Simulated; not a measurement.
The end point of a relaxation of Zr. Method: r2SCAN (plane waves to 500 eV, PAW, scalar-relativistic).

```xyz
4
Lattice="3.2424 0.0000 0.0000 -1.6212 2.8080 0.0000 0.0000 0.0000 10.3648" Properties=species:S:1:pos:R:3 pbc="T T T"
Zr     0.0000     0.0000     0.0000
Zr     0.0000     0.0000     5.1824
Zr     0.0000     1.8720     2.5912
Zr     1.6212     0.9360     7.7736
```

### Question
Find the space group and the Wyckoff positions (tolerance 0.01 Å).

### Answer
Space group P6₃/mmc (No. 194); a = b = 3.242 Å, c = 10.365 Å, α = β = 90.00°, γ = 120.00°

| atom | site | symmetry | x | y | z |
|---|---|---|---|---|---|
| Zr | 2a | -3m. | 0.0000 | 0.0000 | 0.0000 |
| Zr | 2c | -6m2 | 0.3333 | 0.6667 | 0.2500 |

This is the AFLOW prototype A_hP4_194_ac (A3', as in La).

### Question
Give the shortest distances between elements (the closest pairs, up to four, under 3.6 Å).

### Answer
Zr–Zr 3.20 Å.

* **Volume per atom**: 23.59 Å³
* **Band gap**: no gap (metallic)
* **Density of states at the Fermi level**: about 1.4 states/eV/atom (0.05 eV Fermi–Dirac broadening, 16×16×5 k-mesh)

No spin polarisation in the result.

The run could not lose the symmetry of its start; a randomly shaken copy of 8 atoms returns to this structure.

All atoms sit on sites fixed by symmetry, so only the cell could relax.

The relaxed structure here is a generated cell of Zr: the first start was made by placing the elements on the sites of a structure type, and the end was not matched to a known phase here, so it may be hypothetical. A known form of Zr has the same space group but another cell.
